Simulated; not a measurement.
In₂O₃:
```
CELL_PARAMETERS angstrom
      3.37619     0.00000     0.00000
     -1.68810     2.92387     0.00000
      0.00000     0.00000    36.00000
ATOMIC_POSITIONS crystal
  O  0.66667 0.33333 0.43311
  In 0.00000 0.00000 0.45344
  O  0.00000 0.00000 0.50889
  In 0.33333 0.66667 0.54594
  O  0.66667 0.33333 0.56689
```
Free-standing layer in the xy plane with vacuum along z and no interaction between images.

Relaxed with r²SCAN+D4.

Problem. All from the unnamed program at the r²SCAN+D4 level (PAW), unless another level is named. Give the hole effective mass with spin–orbit coupling, in the valley at K.

Solution. 17 mₑ.

Problem. Predict the HSE06 gap on the r²SCAN+D4 cell.

Solution. 1.44 eV.

Problem. Give the band gap.

Solution. 0.69 eV (indirect).

Space group P3m1 (polar In2Se3 (zinc-blende-like)-type). The layer was typed in or built on a layer type; whether it exists free-standing was not checked. The r²SCAN+D4 relaxation kept the symmetry of its start; its stability against distortions is not shown here. Scalar-relativistic: spin–orbit coupling is off unless named, which matters more the heavier the elements.

Potentials: the later of the program's two PAW sets.
